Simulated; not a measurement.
The relaxed structure here is a generated cell of ZnSnP2: the first start was made by placing the elements on the sites of a structure type, and the end was not matched to a known phase here, so it may be hypothetical.

One stationary structure of ZnSnP2. Computed with PBE (plane waves to 420 eV, PAW, scalar-relativistic).

```
CELL_PARAMETERS angstrom
      3.88377     0.00000     0.00000
     -1.94188     3.36344     0.00000
      0.00000     0.00000    12.02359
ATOMIC_POSITIONS crystal
  Zn 0.33333 0.66667 0.75000
  Zn 0.66667 0.33333 0.25000
  P  0.33333 0.66667 0.14265
  P  0.66667 0.33333 0.64265
  P  0.66667 0.33333 0.85735
  P  0.33333 0.66667 0.35735
  Sn 0.00000 0.00000 0.00000
  Sn 0.00000 0.00000 0.50000
```

**Question.** Determine the symmetry and give the standard cell with its independent sites.

**Answer.** Space group P6₃/mmc (No. 194); a = 3.884 Å, b = 3.884 Å, c = 12.024 Å, α = 90.00°, β = 90.00°, γ = 120.00°

```csv
atom,site,symmetry,x,y,z
Zn,2d,-6m2,0.6667,0.3333,0.2500
P,4f,3m.,0.3333,0.6667,0.1426
Sn,2a,-3m.,0.0000,0.0000,0.0000
```

**Question.** Give the shortest distances between elements (the closest pairs, up to four, under 3.6 Å).

**Answer.** P–P 2.58 Å; P–Zn 2.59 Å; P–Sn 2.82 Å.

```json
{
 "volume_per_atom": "19.63 Å³",
 "density": "5.20 g/cm³",
 "band_gap": "zero (metallic)",
 "Density of states at the Fermi level": "about 0.38 states/eV/atom (0.05 eV Fermi–Dirac broadening, 14×14×4 k-mesh)"
}
```

No spin polarisation in the result.

The run could not lower the symmetry of its start; a shaken copy of this end point relaxes with PBE to Cm (No. 8), 0.17 eV/atom lower.
